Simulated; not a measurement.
According to r²SCAN in a plane-wave PAW code, Ni₃Ge in the Cu3Au type structure (Pm-3m) relaxes to a = 3.533 Å. Ni has 12 nearest neighbours from 2.50 Å (cuboctahedral); Ge has 12 nearest neighbours from 2.50 Å (cuboctahedral). Its formation energy from the elements is -0.25 eV/atom, with no fitted shifts.

Electronic character: metallic (no gap). Gap from r²SCAN with spin–orbit coupling: none (metallic).

The bulk modulus is 215 GPa. The relaxed-ion elastic constants in GPa are C11 = 316, C12 = 164, C44 = 119. The elastic constants imply a Debye temperature near 487 K. The highest mode at Γ lies at 297 cm^-1. Bader charges are Ni -0.08, Ge +0.23 e.

The first step of the workflow began from a Materials Project structure, measured or hypothetical; the Crystallography Open Database copy checked does not list it. Its standing as an ambient phase is unchecked. The cell was relaxed with r²SCAN under the symmetry of its start; of distortions, only those at the zone centre were tested. The run is not spin-polarised. As this level gives no gap, shear constants depend on the k-mesh and smearing (Fermi–Dirac, 0.1 eV here). As this level gives no gap, phonon frequencies hold no LO–TO term and depend on the k-mesh and smearing (Fermi–Dirac, 0.1 eV here). The references are the lowest solids computed at this level, not always the standard phases. Spin–orbit coupling is left out wherever it is not named.

Potentials: the later of the program's two PAW sets.
